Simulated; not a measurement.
Given:

TiPbO3:
```xyz
5
Lattice="3.9193 0.0000 0.0000 0.0000 3.9193 0.0000 0.0000 0.0000 3.9193" Properties=species:S:1:pos:R:3 pbc="T T T"
Pb     0.0000     0.0000     0.0000
Ti     1.9596     1.9596     1.9596
O      0.0000     1.9596     1.9596
O      1.9596     1.9596     0.0000
O      1.9596     0.0000     1.9596
```

This is the PBEsol-relaxed structure.

Task: All from plane-wave PAW PBEsol, unless another level is named. Estimate the gap with spin–orbit coupling.

Result: 1.53 eV.

Task: What about the electron effective mass with spin–orbit coupling, band 2 of 2 at the edge?

Result: 0.44 along [100], 0.53 along [110], 0.63 along [111] (mₑ).

Task: What about the hole effective mass?

Result: 0.22, 0.74, 0.74 mₑ (principal values).

Task: Next, the weight of the conduction-edge state by species (Voronoi cells)?

Result: Ti 82 %, O 17 %.

Space group Pm-3m (cubic perovskite). This is a known high-temperature phase of the composition, computed here at zero pressure and temperature. The PBEsol relaxation kept the symmetry of its start; its stability against distortions is not shown here. The run is not spin-polarised. Spin–orbit coupling is left out wherever it is not named.

Potentials: the later of the program's two PAW sets.
